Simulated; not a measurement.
BAs:
```
BAs
1.0
    0.00000     2.38389     2.38389
    2.38389     0.00000     2.38389
    2.38389     2.38389     0.00000
B As
1 1
Direct
  0.75000   0.75000   0.75000
  0.00000   0.00000   0.00000
```

x, y and z are the axes in which the lattice vectors are written.

Give the high-frequency dielectric tensor and the Born effective charge tensors of the independent atoms from DFPT, DFT-PBEsol with PAW potentials.


ε∞:
```
9.87  0.00  0.00
0.00  9.87  0.00
0.00  0.00  9.87
```
Z* of atom 1 (B), rows: field, columns: displacement, in e:
```
-0.49   0.00   0.00
 0.00  -0.49   0.00
 0.00   0.00  -0.49
```
Z* of atom 2 (As), rows: field, columns: displacement, in e:
```
0.49  0.00  0.00
0.00  0.49  0.00
0.00  0.00  0.49
```

Space group F-43m (zinc blende). Symmetry was held in the PBEsol relaxation. Scalar-relativistic: spin–orbit coupling is off unless named, which matters more the heavier the elements.

Potentials: the earlier of the program's two PAW sets. The files were generated under PBE; for other functionals the program regenerates the frozen cores, and for LDA and PBEsol the local potential too.
